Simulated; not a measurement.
A starting guess for V₃Si:

```
CELL_PARAMETERS angstrom
      0.00000     3.11376     3.11376
      3.11376     0.00000     3.11376
      3.11376     3.11376     0.00000
ATOMIC_POSITIONS crystal
  Si 0.00000 0.00000 0.00000
  V  0.50000 0.50000 0.50000
  V  0.25000 0.25000 0.25000
  V  0.75000 0.75000 0.75000
```

Spin-polarised; directions of the starting spins, atom by atom: 0 ↑ ↑ ↑.

Question: What pressure does PBE (plane waves, PAW) find here?

Answer: -20.4 GPa.

Question: Cell and atoms are relaxed under the start's symmetry. What changes?

Answer: The volume shrinks by 14.0 % and the energy changes by -152 meV/atom; space group Fm-3m. Structure at the end of this first relaxation, on a coarse k-mesh:
```
CELL_PARAMETERS angstrom
      0.00000     2.96163     2.96163
      2.96163     0.00000     2.96163
      2.96163     2.96163     0.00000
ATOMIC_POSITIONS crystal
  Si 0.00000 0.00000 0.00000
  V  0.50000 0.50000 0.50000
  V  0.25000 0.25000 0.25000
  V  0.75000 0.75000 0.75000
```

The cell is a constructed one: a structure type filled with these elements; neither database checked (COD, Materials Project) lists it. COD files the formula under space group No. 223. Whether it is the stable phase at ambient conditions was not checked. The PBE relaxation kept the symmetry of its start, as lowered by the spin order; whether a distortion lowers the energy is not shown. The runs shown start from the spins given; the last run of the workflow is ferrimagnetic, the only order run, not a proven ground state.

Potentials: the later of the program's two PAW sets.
